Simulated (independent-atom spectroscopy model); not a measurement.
# Angle-resolved photoemission from 0.98 nm Sc on Si

Simulated: angle-resolved photoelectron peak ratio of a uniform film on a substrate, with effective attenuation lengths from TPP-2M inelastic mean free paths (nominal band gaps) corrected for elastic scattering by the single-scattering albedo, Dirac-Hartree-Slater cross sections, magic-angle geometry in the dipole approximation. Angles are from the surface normal. Film Sc (2.92 g/cm³) on Si (2.33 g/cm³), photon energy 1486.7 eV, peaks Sc 2p3/2 (film) and Si 2s (substrate).

Attenuation lengths: 2.39 nm for the film peak in the film, 2.86 nm for the substrate peak in the film and 2.75 nm in the substrate.

The ratio is R = R∞·[1 − exp(−d/(L_f cos θ))]/exp(−d/(L_s cos θ)), with L_f and L_s the first two lengths and R∞ = 2.942 the ratio of the bulk signals, which holds the third.

```tsv
emission angle (°)	film/substrate ratio
0	1.39
10	1.42
20	1.50
30	1.65
40	1.91
45	2.10
50	2.36
55	2.73
```
